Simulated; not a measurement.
Given:

Rb2PdF6:
```cif
data_F6PdRb2
_chemical_formula_sum 'Rb2 Pd1 F6'
_space_group_name_H-M_alt 'P 1'
_space_group_IT_number 1
_cell_length_a 5.82394
_cell_length_b 5.82394
_cell_length_c 5.82394
_cell_angle_alpha 60.000
_cell_angle_beta 60.000
_cell_angle_gamma 60.000
loop_
_space_group_symop_operation_xyz
  'x, y, z'
loop_
_atom_site_label
_atom_site_type_symbol
_atom_site_fract_x
_atom_site_fract_y
_atom_site_fract_z
_atom_site_occupancy
Rb1 Rb 0.75000 0.75000 0.75000 1
Rb2 Rb 0.25000 0.25000 0.25000 1
Pd1 Pd 0.00000 0.00000 0.00000 1
F1 F 0.76961 0.76961 0.23039 1
F2 F 0.23039 0.23039 0.76961 1
F3 F 0.23039 0.76961 0.76961 1
F4 F 0.76961 0.23039 0.23039 1
F5 F 0.76961 0.23039 0.76961 1
F6 F 0.23039 0.76961 0.23039 1
```

This is the LDA-relaxed structure.

Problem. All from plane-wave PAW LDA, unless another level is named. Estimate the weight of the conduction-edge state by species (Voronoi cells).

Solution. Pd 51 %, F 48 %.

Problem. Give the conduction-band minimum.

Solution. at X (3 equivalent valleys).

Problem. Give the weight of the valence-edge state by species (Voronoi cells).

Solution. F 51 %, Pd 48 %.

Space group Fm-3m. The workflow started from a Materials Project entry (that database holds measured and hypothetical structures alike); the Crystallography Open Database files this formula in space group No. 225, but the cells were not matched. Whether it is the stable phase at ambient conditions was not checked. The LDA relaxation kept the symmetry of its start; phonons on a q-mesh show no instability. No spin polarisation was allowed. Spin–orbit coupling is left out wherever it is not named.

Potentials: the later of the program's two PAW sets.
